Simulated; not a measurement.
The relaxed structure here is a generated cell of Cr: the first start was made by placing the elements on the sites of a structure type, and the end was not matched to a known phase here, so it may be hypothetical. Known forms of Cr include space group No. 229.

A relaxed structure of Cr. Space group I4/mmm (No. 139). The numbers are results of PBE (plane waves to 420 eV, PAW, scalar-relativistic), not measurements.

```cif
data_Cr
_chemical_formula_sum 'Cr1'
_space_group_name_H-M_alt 'P 1'
_space_group_IT_number 1
_cell_length_a 2.69811
_cell_length_b 2.69811
_cell_length_c 2.69811
_cell_angle_alpha 128.104
_cell_angle_beta 128.104
_cell_angle_gamma 76.456
loop_
_space_group_symop_operation_xyz
  'x, y, z'
loop_
_atom_site_label
_atom_site_type_symbol
_atom_site_fract_x
_atom_site_fract_y
_atom_site_fract_z
_atom_site_occupancy
Cr1 Cr 0.00000 0.00000 0.00000 1
```

| Quantity | Result |
|---|---|
| Volume per atom | 11.82 Å³ |
| Band gap | zero (metallic) |
| Density of states at the Fermi level | about 1.00 states/eV/atom (0.05 eV Fermi–Dirac broadening, 27×27×27 k-mesh) |
| Shortest distances | Cr–Cr 2.36 Å |
| k-mesh | 27×27×27 |

Band energies at high-symmetry points (eV from the Fermi level; labels of this space group; no spin-orbit coupling), from −5 eV up to 1.3 eV:

```csv
point,energies
Γ,-2.19 -0.69 0.20 0.20
X,-4.57 -3.45
P,-4.01 -1.74 -1.74 0.67
N,-4.29 -1.87 0.15 0.70
M,-4.48 -3.51 0.17
S,-2.84 -2.56 -1.77 0.90
S0,-2.84 -2.56 -1.77 0.90
R,-3.56 -3.21 0.52 1.27
```

No spin polarisation in the result. A magnetic state may lie lower.

The run could not lose the symmetry of its start, so the end can be a saddle point.

It was reached from a disturbed copy of a Cmmm (No. 65) cell, against which it lies -0.48 eV/atom.
